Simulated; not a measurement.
**TmO4 and its competing phases**

Method: DFT PBE, scalar-relativistic, plane waves, PAW, and for the lanthanide a 4f-in-core norm-conserving potential. All cells share a 690 eV cutoff and Γ-centred k meshes spaced at most about 0.3 Å⁻¹ (about 0.25 or finer for metals, 2π included). No spin polarisation.

The zero of energy is the elements' standard structures at the same level (O₂ as a molecule); no fitted shifts are applied.

All energies are static (0 K, no zero-point motion). In TmO4 F-43m an odd number of valence electrons (the lanthanide is held trivalent, its 4f shell in the core) allows no gap without spin; another valence of the lanthanide, a larger cell or a magnetic state could open one. A magnetic state wasn't ruled out in cells without spin, among them TmO4 F-43m.

The competitors are the elements and 1 reference phase of this chemical system (from databases or known types: Tm2O3), relaxed at the same level; other known phases may be missing.

The candidate was reached from: random cell.

```
CELL_PARAMETERS angstrom
0.00000 3.01560 3.01560
3.01560 0.00000 3.01560
3.01560 3.01560 0.00000
ATOMIC_POSITIONS crystal
Tm 0.50000 0.50000 0.50000
O 0.62586 0.12472 0.12472
O 0.12472 0.62586 0.12472
O 0.12472 0.12472 0.62586
O 0.12472 0.12472 0.12472
```

Question: Into what would it decompose?

Answer: Its formation energy is -0.551 eV/atom. The lowest competing mixture at this composition is this:

```csv
phase,space group,source,share of atoms,ΔE_f (eV/atom)
O₂ gas,-,element,0.5000,0.000
Tm2O3,Ia-3 (No. 206),Materials Project,0.5000,-3.656
```

The mixture lies at -1.828 eV/atom, and the candidate lies 1.28 eV/atom above it. The candidate matches no cell in the subsets of the Crystallography Open Database and the Materials Project at hand. Such a cell could exist only far from equilibrium.

The lanthanide is trivalent by construction, without f bands, f moments or other valences. The reference runs of the other elements, and any phases without the lanthanide, used 420 eV, which shifts energies against them by under 10 meV/atom. The lanthanide's reference is the lowest of its hcp, dhcp and fcc cells.
